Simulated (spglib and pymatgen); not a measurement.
Simulated powder pattern, Fe Kα, λ = 1.93735 Å (kinematic, ideal powder, no thermal factors, no anomalous dispersion; the 14 strongest lines at most, above 1 %, up to 2θ = 90°):

```json
[
 {"2θ (°)": "29.71", "I/Imax (%)": "100"},
 {"2θ (°)": "34.44", "I/Imax (%)": "51"},
 {"2θ (°)": "49.49", "I/Imax (%)": "53"},
 {"2θ (°)": "58.80", "I/Imax (%)": "46"},
 {"2θ (°)": "61.69", "I/Imax (%)": "13"},
 {"2θ (°)": "72.60", "I/Imax (%)": "8.8"},
 {"2θ (°)": "80.35", "I/Imax (%)": "20"},
 {"2θ (°)": "82.89", "I/Imax (%)": "18"}
]
```

Question: Which structure gives this pattern?
A) InSb, F-43m (No. 216), a = b = c = 6.6332 Å, α = β = γ = 90.00°
B) Li2S, Fm-3m (No. 225), a = b = c = 5.6703 Å, α = β = γ = 90.00°
C) LiBr, Fm-3m (No. 225), a = b = c = 5.4454 Å, α = β = γ = 90.00°
D) Li3Sb, Fm-3m (No. 225), a = b = c = 6.5449 Å, α = β = γ = 90.00°

Answer: D, Li3Sb, Fm-3m (No. 225), a = b = c = 6.5449 Å, α = β = γ = 90.00°

Other candidates: InSb, DFT-relaxed, Materials Project mp-20012; Li2S, DFT-relaxed, Materials Project mp-1153; LiBr, DFT-relaxed, Materials Project mp-23259.

Structure: Materials Project mp-2074, relaxed with DFT. By spglib and pymatgen, symprec 0.01 Å.
